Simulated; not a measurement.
MgTe:
```
CELL_PARAMETERS angstrom
      0.00000     3.23359     3.23359
      3.23359     0.00000     3.23359
      3.23359     3.23359     0.00000
ATOMIC_POSITIONS crystal
  Mg 0.00000 0.00000 0.00000
  Te 0.25000 0.25000 0.25000
```

Relaxed with r²SCAN. Special points in fractions of this cell's reciprocal vectors: Γ (0.000, 0.000, 0.000); X (0.500, 0.000, 0.500); U (0.625, 0.250, 0.625); K (0.375, 0.375, 0.750); L (0.500, 0.500, 0.500); W (0.500, 0.250, 0.750).

Task: List the band energies nearest the valence-band maximum at these points for r²SCAN in a plane-wave PAW code.

Result: In eV from the valence-band maximum; about four levels below and three above (degenerate sets whole), none deeper than 8.9 eV; points with the same levels are listed once.

```tsv
k	below	above
Γ	0.00 0.00 0.00	3.11 6.01 6.01 6.01
X	-3.03 -1.19 -1.19	3.23 4.05 10.46 10.46
U	-2.77 -1.96 -0.96	3.90 5.74 8.57 8.57
L	-3.22 -0.42 -0.42	3.83 6.03 6.03
W	-2.65 -1.90 -1.45	4.96 6.27 6.82
```

Space group F-43m (zinc blende). The cell was relaxed with r²SCAN under the symmetry of its start. Spin–orbit coupling is left out wherever it is not named.

Potentials: the earlier of the program's two PAW sets.
